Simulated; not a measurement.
CaAs2Ru2 in space group I4/mmm (No. 139; Ca on 2a, As on 4e, Ru on 4d), DFT-PBE with PAW potentials, all energies at zero smearing, with the estimated change up to a 700 eV cutoff added, with one set of potentials and settings (totals compare only within such a set). Cell of 5 atoms (1 Ca, 2 As, 2 Ru): -23289.709 eV.

| element | reference phase | E (eV/atom) |
|---|---|---|
| Ca | Fm-3m, 1 atoms in the cell | -1816.8597 |
| As | R-3m, 2 atoms in the cell | -4856.1377 |
| Ru | P6_3/mmc, 2 atoms in the cell | -5878.6876 |

Formation energy per atom, worked out: (-23289.709 − 1×(-1816.8597) − 2×(-4856.1377) − 2×(-5878.6876))/5 = -0.640 eV/atom (-62 kJ per mol of atoms), at 0 K, without zero-point energy or fitted corrections.

The first step of the workflow began from a Materials Project structure, measured or hypothetical; the Crystallography Open Database copy checked does not list it. Whether it is the stable phase at ambient conditions was not checked. The cell was relaxed with PBE under the symmetry of its start; of distortions, only those at the zone centre were tested. No spin polarisation was allowed. The references are the lowest solids computed at this level, not always the standard phases.

Potentials: the later of the program's two PAW sets.
